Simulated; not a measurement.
AgI:
```xyz
2
Lattice="0.0000 2.9926 2.9926 2.9926 0.0000 2.9926 2.9926 2.9926 0.0000" Properties=species:S:1:pos:R:3 pbc="T T T"
Ag     0.0000     0.0000     0.0000
I      2.9926     2.9926     2.9926
```

Relaxed with PBEsol.

Give the optical modes at the zone centre with their infrared activity from DFPT, PBEsol (plane waves, PAW).

Transverse frequencies, without the LO–TO term; a row sums one degenerate level.

```csv
ω (cm⁻¹),degeneracy,IR ((D/Å)²/amu),activity,symmetry
67,3,3.25,IR,T1u
```

How high does the top mode go among those that the LO–TO term moves?

99 cm⁻¹ for q along x.

Space group Fm-3m (rock salt). This is a known high-pressure phase of the composition, computed here at zero pressure and temperature. The PBEsol relaxation kept the symmetry of its start; phonons on a q-mesh show weakly imaginary modes. The run is not spin-polarised. Spin–orbit coupling is left out wherever it is not named.

Potentials: the later of the program's two PAW sets.
